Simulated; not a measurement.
The relaxed structure here is a generated cell of Pb: the first start was made by a random draw of sites in a space group, and the end was not matched to a known phase here, so it may be hypothetical. Known forms of Pb include space group No. 225.

The end point of a relaxation of Pb. Level of theory: r2SCAN (plane waves to 500 eV, PAW, scalar-relativistic).

```cif
data_Pb
_chemical_formula_sum 'Pb1'
_space_group_name_H-M_alt 'P 1'
_space_group_IT_number 1
_cell_length_a 3.21377
_cell_length_b 3.21377
_cell_length_c 3.21377
_cell_angle_alpha 90.000
_cell_angle_beta 90.000
_cell_angle_gamma 90.000
loop_
_space_group_symop_operation_xyz
  'x, y, z'
loop_
_atom_site_label
_atom_site_type_symbol
_atom_site_fract_x
_atom_site_fract_y
_atom_site_fract_z
_atom_site_occupancy
Pb1 Pb 0.50000 0.50000 0.50000 1
```

Problem. Determine the symmetry and give the standard cell with its independent sites.

Solution. Space group Pm-3m (No. 221); a = 3.214 Å, b = 3.214 Å, c = 3.214 Å, α = 90.00°, β = 90.00°, γ = 90.00°

| atom | site | symmetry | x | y | z |
|---|---|---|---|---|---|
| Pb | 1b | m-3m | 0.5000 | 0.5000 | 0.5000 |

This is the AFLOW prototype A_cP1_221_a (A_h).

Problem. Give the shortest distances between elements (the closest pairs, up to four, under 3.6 Å).

Solution. Pb–Pb 3.21 Å.

| Item | Result |
|---|---|
| Volume per atom | 33.19 Å³ |
| Band gap | zero (metallic) |
| Density of states at the Fermi level | about 0.56 states/eV/atom (0.05 eV Fermi–Dirac broadening, 14×14×14 k-mesh) |

No spin polarisation in the result.

The run could not lose the symmetry of its start, so the end can be a saddle point.
